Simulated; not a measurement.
## SnSe₂ under strain — Sn-119 Mössbauer parameters

Cell: a COD entry, relaxed with PBE at fixed cell and then changed (z compressed by 3 %, ions relaxed).

```
Sn Se
1.0
     3.81100    0.00000    0.00000
    -1.90550    3.30042    0.00000
     0.00000    0.00000    5.95192
Sn Se
1 2
Direct
  0.00000 0.00000 0.00000
  0.33333 0.66667 0.26864
  0.66667 0.33333 0.73136
```

Sites (sets of like atoms) are named by element and the number of their first atom in this list.

The numbers come from a DFT calculation (PBE, plane waves and PAW, scalar-relativistic, 420 eV cutoff, Γ-centred 13×13×7 k-points, Fermi–Dirac smearing 0.02 eV).

Isomer shifts (against SnO₂) follow from the electron density at the nucleus, δ = α(ρ − ρ₀), with α = 0.099 mm s⁻¹ a₀³ and ρ₀ = 183191.44 a₀⁻³ from a line fitted to 8 measured compounds at this level of theory (rms miss 0.12 mm/s). ΔE_Q = ½eQV_zz(1 + η²/3)^½ with Q = -0.132 b for the 23.9 keV state.

Problem. Give the isomer shift and quadrupole splitting of each Sn site.

Solution. 

```json
{"site": "Sn", "atoms": "1", "first shell": "6 Se at 2.72 Å", "ρ − ρ₀ (a₀⁻³)": "14.0", "δ (mm/s)": "1.38", "ΔE_Q (mm/s)": "-0.01", "η": "0.00"}
```

The shift of Sn is between ionic Sn(IV) and covalent tin.

Without spin–orbit coupling (the program notes it for Sn) the gradients can shift by some per cent, and by up to a factor of two, as the program warns. With a gap of 0.4 eV on this mesh, the gradients can still move by some per cent as the k-mesh gets denser.

Run time: the run behind this (3 atoms in its input) took 52 s (wall time) on one thread of Arm Neoverse V2, with a peak memory of 0.54 GiB. Launch command: `dft run input.yaml --threads 1 --pin off --max-ram 3072MiB --backend cpu --events-out ev --progress --plain --runs-dir out`. The host was shared, and the program was a development build.
